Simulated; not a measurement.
Given:

Relaxed ZrN (rock salt):

```
ZrN
1.0
    0.00000     2.29761     2.29761
    2.29761     0.00000     2.29761
    2.29761     2.29761     0.00000
N Zr
1 1
Direct
  0.00000   0.00000   0.00000
  0.50000   0.50000   0.50000
```

In each cell atom 1 (N, nearest neighbour Zr at 2.298 Å; its periodic images, 3.2 Å or more away, move with it) moves by s·(0.000, 0.000, 1.000) (along Cartesian z), the rest being held.

Computed with PBE (plane waves to 420 eV, PAW, scalar-relativistic). k mesh 14×14×14 (Γ-centred), Fermi-Dirac smearing 0.05 eV. The energy includes the smearing's −TS. With partly filled bands, energies and forces of such displacements shift with the k mesh and the smearing. The PAW data are the program's earlier set. ZrN is run without spin polarisation. ZrN was relaxed with its symmetry unable to fall. The zero of ΔE is the undisplaced structure.

The scan covers s from -0.230 to 0.230 Å in 11 points.

Problem. Is the energy the same for equal positive and negative displacements?

Solution. Even: the same for both signs. With its periodic images moving along, the atom's site symmetry in this cell is m-3m.

Problem. What is the force constant k = d²E/ds² of this move at s = 0?

Solution. 10.1 eV/Å².

Problem. With two atoms in the cell this is the zone-centre optical mode. What wavenumber follows?

Solution. 477 cm⁻¹.

(A displaced cell: forces are minus the slopes of the energy, force constants its curvatures, and phonons follow from these.)
